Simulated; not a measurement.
Consider the following.

CaS:
```
CaS
1.0
    0.00000     2.78200     2.78200
    2.78200     0.00000     2.78200
    2.78200     2.78200     0.00000
Ca S
1 1
Direct
  0.00000   0.00000   0.00000
  0.50000   0.50000   0.50000
```

This is the LDA-relaxed structure.

Task: All from the unnamed program at the LDA level (PAW), unless another level is named. Predict the Born charges (a third of the trace).

Result: Ca +2.35, S -2.35 e.

Task: What about the static dielectric constant ε0 (ions relaxed, cell fixed)?

Result: 11.4.

Space group Fm-3m (rock salt). Symmetry was held in the LDA relaxation; phonons on a q-mesh show no instability.

Potentials: the later of the program's two PAW sets.
